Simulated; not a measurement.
# Polymorphs of CuI3

These are results of DFT PBE, scalar-relativistic, plane waves, PAW, not measurements. Settings: cutoff 420 eV, Γ-centred meshes spaced at most about 0.3 Å⁻¹, and about 0.25 Å⁻¹ or finer for metals (2π included), Gaussian smearing. No spin polarisation.

Energies over the elements count from the elements' standard structures at the same level, with no fitted energy shifts.

Temperature and zero-point effects are left out. Only the structures computed here compete, so a lower one can exist. Weakly bound directions are ill-defined at this level, which has no dispersion term (P-4m2, P-62m), and this can change margins and order among such cells. These runs have no spin–orbit coupling, which can matter for I. No Hubbard U is applied to the 3d shell of Cu. The reference form of I is held partly by dispersion forces, which this level lacks.

Invented guesses were relaxed alike, and ends that match in structure were merged. ΔE counts from the first row. Coordination counts I atoms around Cu (those within 1.25 times the shortest such distance or 1.15 times the sum of covalent radii; the shortest distance is added where it is long for a bond). The ends were matched against large subsets of the Crystallography Open Database and the Materials Project, so a missing match doesn't prove that a structure is unreported.

```tsv
#	reached from	type and space group	atoms	Å³/atom	coordination	ΔE (meV/atom)	gap on mesh (eV)	in databases
1	InHg3 type (C222), changed on relaxing	P-4m2 (No. 115)	4	42.2	Cu 4	0	0.00	no match
2	random cell	P-62m (No. 189)	4	43.7	Cu 6	22	0.00	no match
3	MnNi3 type (Pm-3m)	Pm-3m (No. 221)	4	32.6	Cu 12 from 3.6 Å	746	0.00	no match
```

The lowest: Space group P-4m2 (No. 115), tetragonal, a = 3.673 Å, c = 12.516 Å. Around Cu lie 4 I at 2.55 Å; I on a site of symmetry -4m2 is surrounded by 4 I at 3.67 Å; I on a site of symmetry 2mm has 2 Cu at 2.55 Å. Its energy over the elements is +0.03 eV/atom. The separate elements lie lower, so it is unstable against them. An observed structure of this formula, if there is one, may be missing.

```
Cu I
1.0
     3.67332    0.00000    0.00000
     0.00000    3.67332    0.00000
     0.00000    0.00000   12.51564
Cu I
1 3
Direct
  0.50000 0.50000 0.50000
  0.00000 0.00000 0.00000
  0.00000 0.50000 0.64117
  0.50000 0.00000 0.35883
```

The second: Space group P-62m (No. 189), hexagonal, a = 7.960 Å, c = 3.189 Å. Cu has 6 I at 2.82 Å and 2 Cu at 3.19 Å; I has 2 Cu at 2.82 Å and 2 I at 3.19 Å. Counting I atoms around Cu, the first has Cu 4 and the second has Cu 6. Cells relaxed within their symmetry can be saddle points. Some structure types and database cells were kept out of the candidates from the start, so a known form may be missing.
